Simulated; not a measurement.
Hf2Si:
```
CELL_PARAMETERS angstrom
     -3.29146     3.29146     2.59693
      3.29146    -3.29146     2.59693
      3.29146     3.29146    -2.59693
ATOMIC_POSITIONS crystal
  Hf 0.34310 0.15690 0.50000
  Hf 0.65690 0.84310 0.50000
  Hf 0.15690 0.65690 0.81379
  Hf 0.84310 0.34310 0.18621
  Si 0.25000 0.25000 0.00000
  Si 0.75000 0.75000 0.00000
```

Relaxed with PBE.

**Question.** Which orbitals make up the states near the Fermi level in plane-wave PAW PBE?

**Answer.** Within 0.5 eV of the Fermi level: Hf 5d 83 %, Si 3p 7 %. Projections are on Löwdin-orthogonalised atomic valence shells; empty p or d shells of many metals are not among them.

**Question.** Tabulate the density of states.

**Answer.** States/eV per cell of 6 atoms, in 0.25 eV bins, energy from the Fermi level.

```tsv
E (eV)	total	Hf 5d	Si 3p	Hf 6s
-7.85	0.69	0.16	0.16	0.05
-7.60	0.66	0.16	0.16	0.05
-7.35	0.63	0.16	0.16	0.04
-7.10	0.61	0.16	0.15	0.03
-6.85	0.59	0.17	0.14	0.03
-6.60	0.59	0.18	0.14	0.02
-6.35	0.61	0.20	0.13	0.02
-6.10	0.69	0.25	0.13	0.04
-5.85	0.99	0.29	0.23	0.14
-5.60	0.92	0.19	0.29	0.24
-5.35	0.98	0.16	0.37	0.33
-5.10	1.50	0.27	0.60	0.47
-4.85	1.78	0.40	0.73	0.49
-4.60	2.25	0.59	0.95	0.51
-4.35	2.41	0.74	1.01	0.47
-4.10	2.25	0.75	0.95	0.37
-3.85	2.28	0.79	0.94	0.37
-3.60	2.16	0.80	0.91	0.29
-3.35	2.33	0.94	0.95	0.28
-3.10	2.83	1.14	1.19	0.33
-2.85	1.97	0.79	0.84	0.23
-2.60	2.59	1.12	1.01	0.31
-2.35	3.88	1.75	1.46	0.47
-2.10	4.58	2.40	1.67	0.33
-1.85	4.53	2.22	1.72	0.34
-1.60	4.28	2.49	1.24	0.34
-1.35	5.78	4.08	1.10	0.37
-1.10	7.12	5.42	1.00	0.40
-0.85	8.70	6.89	0.96	0.40
-0.60	8.16	6.86	0.51	0.32
-0.35	4.65	3.83	0.35	0.21
-0.10	2.41	2.02	0.16	0.07
0.15	2.11	1.75	0.17	0.06
0.40	2.18	1.83	0.13	0.09
0.65	3.00	2.51	0.16	0.14
0.90	3.28	2.73	0.15	0.16
1.15	3.55	3.03	0.11	0.12
1.40	3.76	3.28	0.13	0.10
1.65	4.92	4.31	0.19	0.10
1.90	4.85	4.19	0.23	0.08
2.15	2.92	2.50	0.16	0.07
2.40	3.76	3.22	0.22	0.12
2.65	3.74	3.20	0.19	0.14
2.90	3.22	2.72	0.17	0.12
3.15	3.75	3.04	0.22	0.19
3.40	4.24	3.40	0.24	0.21
3.65	5.40	4.38	0.29	0.24
3.90	5.13	4.20	0.26	0.21
4.15	6.85	5.35	0.38	0.27
4.40	6.29	4.60	0.34	0.38
4.65	5.39	3.52	0.34	0.50
```

Space group I4/mcm. The first step of the workflow began from a Materials Project structure, measured or hypothetical; the Crystallography Open Database copy checked does not list it. Whether it is the stable phase at ambient conditions was not checked. The cell was relaxed with PBE under the symmetry of its start; whether a distortion lowers the energy is not shown. The run is not spin-polarised. Spin–orbit coupling is left out wherever it is not named.

Potentials: the later of the program's two PAW sets.
